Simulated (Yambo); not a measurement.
Here is the system:

```
CELL_PARAMETERS angstrom
      3.39130     0.00000     0.00000
     -1.69565     2.93695     0.00000
      0.00000     0.00000    16.60000
ATOMIC_POSITIONS crystal
  Te 0.00000 0.00000 0.11165
  Te 0.00000 0.00000 0.88835
  W  0.66667 0.33333 0.00000
```

Workflow: PBE (stringent potentials; pw.x of Quantum ESPRESSO, ONCV potentials, scalar-relativistic), then G0W0 in Yambo (6×6×1 Γ-centred k mesh, bands 10 to 136 and a 8 Ry block in the screening, 136 bands in G with the Bruneval-Gonze terminator, plasmon pole fitted at 27.2 eV, slab-truncated Coulomb interaction, stochastic integration of W near q = 0).

Problem. Give the PBE and G0W0 gaps between the band edges found on this mesh, and say where the edges lie.

Solution. Edges: K → (0.167, 0.167). PBE: 1.24 eV; G0W0: 1.78 eV. The mesh misses an edge: along a dense path the PBE gap is 1.18 eV. Convergence of the G0W0 settings was not tested. Spin-orbit coupling is left out, which matters for elements this heavy: edges can move by tenths of an eV.

Geometry strained from the cell relaxed with PBEsol, atoms relaxed again.

This is a model layer cut from the bulk structure; whether it is stable on its own was not checked.
